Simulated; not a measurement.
**TlRuS3: balancing the decomposition**

Level of theory: DFT PBE, scalar-relativistic, plane waves, PAW. All cells share a 420 eV cutoff and Γ-centred k meshes spaced at most about 0.3 Å⁻¹ (about 0.25 or finer for metals, 2π included). No spin polarisation.

Formation energies are uncorrected and refer to the elements' standard structures at the same level.

These are static total energies at zero pressure. No dispersion correction is applied, so the spacing and binding between layers, chains or molecules are poorly described (Tl2S R3). Spin–orbit coupling, which can matter for Tl, is left out. In TlRuS3 Pm-3m an odd number of electrons in the primitive cell allows no gap without spin; a larger cell or a magnetic state could open one. The reference form of S is held partly by dispersion forces, which this level lacks.

A trial structure of TlRuS3 (reached from: perovskite family, tilts a0a0a0; relaxed: space group Pm-3m (No. 221), a = 4.717 Å) has a formation energy of 0.148 eV/atom. At its composition the lowest mixture among the elements and 5 reference phases computed alike (others may be missing) consists of these:

| phase | source | ΔE_f (eV/atom) |
| --- | --- | --- |
| S (solid) | element | -0.001 |
| RuS2 (Pa-3) | Materials Project | -0.564 |
| Tl2S (R3) | Materials Project | -0.353 |

The lowest database cell of S (-0.001) lies slightly below the reference, hence the non-zero entry.

**Question.** Write the balanced decomposition and find its energy per atom, per formula unit and per mole of formula units.

**Answer.** Balancing Tl, Ru and S gives 2 TlRuS3 → S + 2 RuS2 + Tl2S. The left side holds 10 atoms, and the products take 1/10 (S), 6/10 (RuS2) and 3/10 (Tl2S) of them. The mixture therefore lies at 1/10 × (-0.001) + 6/10 × (-0.564) + 3/10 × (-0.353) = -0.444 eV/atom. The reaction energy is -0.444 − (0.148) = -0.592 eV/atom. Times 5 atoms that is -2.960 eV per TlRuS3, and times 96.485 it is -286 kJ per mole of TlRuS3. Decomposition is downhill, so the trial structure is unstable against this mixture.
